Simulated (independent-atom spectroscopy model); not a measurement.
## Electron backscattering and penetration of NaFeGe₂O₆

Material: NaFeGe₂O₆, density 4.333 g/cm³ (from a DFT-relaxed cell). Monte Carlo simulation with 6000 electron tracks, free-atom Dirac elastic cross sections and the Joy-Luo stopping power; no straggling, secondaries or channelling.

Beam tilt 60° from the normal.

| beam (keV) | backscatter coefficient | mean exit energy / beam energy | depth holding 99 % of tracks (nm) | median deposition depth (nm) | radius holding 90 % of exits (nm) |
| --- | --- | --- | --- | --- | --- |
| 5 | 0.43 | 0.72 | 180 | 47 | 130 |
| 7 | 0.42 | 0.74 | 320 | 83 | 210 |
| 50 | 0.44 | 0.76 | 8900 | 2400 | 6000 |

Run: 1.4 s of CPU time on 1 thread of Intel(R) Xeon(R) Processor @ 2.60GHz (shared host), peak memory 0.87 GiB.
